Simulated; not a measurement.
A distorted cell of Mg2Si (antifluorite type, space group Fm-3m):

```yaml
crystal:
  lattice:
    - [0.00000, 6.36442, 6.36442]
    - [3.18221, 0.00000, 3.18221]
    - [3.18221, 3.18221, 0.00000]
  atoms:
    - { symbol: Si, position: [0.00000, 0.00000, 0.00000] }
    - { symbol: Si, position: [0.50000, 0.00000, 0.00000] }
    - { symbol: Mg, position: [0.12500, 0.25000, 0.25000] }
    - { symbol: Mg, position: [0.62500, 0.25000, 0.25000] }
    - { symbol: Mg, position: [0.36992, 0.73984, 0.73984] }
    - { symbol: Mg, position: [0.87500, 0.75000, 0.75000] }
```

Method: PBE (plane waves to 420 eV, PAW, scalar-relativistic). k mesh 7×7×7 (Γ-centred), Fermi-Dirac smearing 0.05 eV. The energy includes the smearing's −TS. Stress and pressure are positive under compression. Mg2Si was relaxed with its symmetry unable to fall. The PAW data are the program's earlier set.

Task: Predict the force on every atom, in eV/Å.

Result: 
```json
[
 {"atom": "Si1", "Fx": "0.025", "Fy": "-0.041", "Fz": "-0.041"},
 {"atom": "Si2", "Fx": "-0.153", "Fy": "-0.087", "Fz": "-0.087"},
 {"atom": "Mg3", "Fx": "-0.051", "Fy": "-0.034", "Fz": "-0.034"},
 {"atom": "Mg4", "Fx": "-0.059", "Fy": "-0.075", "Fz": "-0.075"},
 {"atom": "Mg5", "Fx": "0.217", "Fy": "0.248", "Fz": "0.248"},
 {"atom": "Mg6", "Fx": "0.020", "Fy": "-0.012", "Fz": "-0.012"}
]
```

Task: In it atom 5 sits (-0.065, -0.065, -0.065) Å away from its relaxed site. What is its energy relative to the relaxed cell?

Result: 24.0 meV/cell.

(For displaced atoms, the force is minus the slope of the energy, and its curvature is a force constant, which sets phonon frequencies.)
